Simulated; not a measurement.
ZnCdSe2 in space group R3m (No. 160; Zn on 3a, Cd on 3a, Se on 3a, Se on 3a) at seven volumes, PBEsol (plane waves, PAW), shape and atoms relaxed at each. One row is withheld.

```
V (Å³/atom)  P (GPa)  gap on the k-mesh (eV)
-----------  -------  ----------------------
22.880          6.61                    0.83
23.634          4.03                    0.76
24.389             ?                       ?
25.143          0.00                    0.63
25.897         -1.57                    0.57
26.651         -2.89                    0.50
27.406         -4.02                    0.44
```

Fit the shown pressures and predict the withheld one.

P = (3/2)B₀(x^(7/2) − x^(5/2))[1 + (3/4)(B′ − 4)(x − 1)] with x = (V₀/V)^(2/3). Least squares on the six rows gives V₀ = 25.142 Å³/atom, B₀ = 56.6 GPa, B′ = 4.52. At V = 24.389, x = 1.0205 and P = 1.84 GPa. The run itself gave 1.85 GPa.

Do the same for the gap.

A parabola in y = ln(V/V₀) gives E_g = 0.63 + (-2.2)y + (-1)y² eV; at y = -0.0304 that is 0.70 eV. The run gave 0.69 eV.

The workflow started from a Materials Project entry (that database holds measured and hypothetical structures alike); the Crystallography Open Database copy checked does not list it. Its standing as an ambient phase is unchecked. The PBEsol relaxation kept the symmetry of its start; its stability against distortions is not shown here. Scalar-relativistic: spin–orbit coupling is off unless named, which matters more the heavier the elements.

Potentials: the later of the program's two PAW sets.
